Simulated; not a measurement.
Theory: DFT PBE, scalar-relativistic, plane waves, PAW. Settings: cutoff 420 eV, Γ-centred meshes spaced at most about 0.3 Å⁻¹, and about 0.25 Å⁻¹ or finer for metals (2π included), Gaussian smearing. No spin polarisation.

All energies are static (0 K, no zero-point motion).

Compare these two cells of Yb₂SnSe, each relaxed at this level.

A.

```
Yb Sn Se
1.0
     5.40292    0.00000    0.00000
     0.00000    5.40292    0.00000
     0.00000    0.00000    3.56800
Yb Sn Se
2 1 1
Direct
  0.50000 0.00000 0.50000
  0.00000 0.50000 0.50000
  0.00000 0.00000 0.00000
  0.50000 0.50000 0.00000
```

B.

```
Yb Sn Se
1.0
     3.57366    0.00000    0.00000
     0.00000    3.57366    0.00000
     0.00000    0.00000    8.03750
Yb Sn Se
2 1 1
Cartesian
  1.7868 1.7868 2.2123
  1.7868 1.7868 5.8252
  0.0000 0.0000 0.0000
  0.0000 0.0000 4.0188
```

Question: Which arrangement of the elements on these sites is preferred, and by what margin?

Answer: B is lower, by 136 meV/atom. The two share one framework of sites and differ in which element sits where. A has space group P4/mmm (No. 123), 26.0 Å³/atom and no gap on its mesh; B has space group P4/mmm (No. 123), 25.7 Å³/atom and no gap. Counting Sn or Yb atoms around Se (for each partner element, those within 1.25 times its shortest distance or 1.15 times the sum of covalent radii, where it is the nearest in units of that sum or under 1.3), A and B both have Se 8. Both come from invented guesses.

The 4f shell of Yb is treated without a Hubbard U. Cells relaxed within their symmetry can be saddle points.
